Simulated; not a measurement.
Data:

Bi2Te3:
```
CELL_PARAMETERS angstrom
      4.43304     0.00000     0.00000
     -2.21652     3.83913     0.00000
      0.00000     0.00000    11.14686
ATOMIC_POSITIONS crystal
  Bi 0.33333 0.66667 0.18485
  Bi 0.66667 0.33333 0.81515
  Te 0.00000 0.00000 0.00000
  Te 0.33333 0.66667 0.66052
  Te 0.66667 0.33333 0.33948
```

This is the PBE-relaxed structure. Tensor components refer to the Cartesian frame of this cell.

Question: All from DFT-PBE with PAW potentials, unless another level is named. Give the band gap.

Answer: 0.73 eV (indirect).

Question: Next, the smallest direct gap on the standard path?

Answer: 0.79 eV.

Question: Next, the formation energy from the elements (no fitted shifts)?

Answer: -0.24 eV/atom.

Question: Give the weight of the valence-edge state by species (Voronoi cells).

Answer: Te 85 %, Bi 15 %.

Question: And the valence-band maximum?

Answer: off the standard path, at k = (0.000, 0.135, 0.372).

Space group P-3m1 (La2O3 or Ni2Al3 type). A made-up cell: these elements were put on the sites of a structure type; neither database checked (COD, Materials Project) lists it. It is not the phase usual at ambient conditions (space group No. 166). Symmetry was held in the PBE relaxation; whether a distortion lowers the energy is not shown. The references are the lowest solids computed at this level, not always the standard phases. Spin–orbit coupling is left out wherever it is not named.

Potentials: the later of the program's two PAW sets.
